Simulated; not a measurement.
# What DFT gives for CsHO3

```
Cs H O
1.0
     4.06407    0.00000    0.00000
     0.00000    4.06407    0.00000
     0.00000    0.00000    4.06407
Cs H O
1 1 3
Direct
  0.00000 0.00000 0.00000
  0.50000 0.50000 0.50000
  0.50000 0.50000 0.00000
  0.00000 0.50000 0.50000
  0.50000 0.00000 0.50000
```

Single point with PBE, no spin polarisation. Cutoff 420 eV, PAW datasets, 8×8×8 Γ-centred k mesh, gaussian filling (width 0.0601 eV).

Charges: Bader charges in e: Cs +1.03, H +0.46, O -0.49. In the mean Cs gives up most and O takes most.
Stress: The pressure is -5.3 GPa (compression positive), so with the atoms held at these fractions the cell would first shrink.
Formation energy: 1.05 eV an atom against the elements' usual phases (free molecules for gases, crystals otherwise, with no correction for O₂ or N₂), so at this geometry it isn't bound against them. Relaxing would lower it.
Contacts: H–O at 2.03 Å: least valence density 0.17 e/Å³ and ELF 0.25 there. Cs–O at 2.87 Å: least valence density 0.15 e/Å³ and ELF 0.09 there. Both are smooth PAW fields, read partly inside the augmentation spheres.
At the Fermi level: It is a metal, with about 9.9 states/eV a cell as the mean within 0.25 eV of the Fermi level, mostly O p (94 %).

Origin: a known structure type with other elements, at an estimated volume, so it need not be a known compound. Caveats: many states at the Fermi level without spin polarisation, so a magnetic state may lie lower.

Cost: the run behind this (5 atoms in its input) took 15 s of wall time on one thread (processor not recorded). The program was a development build.
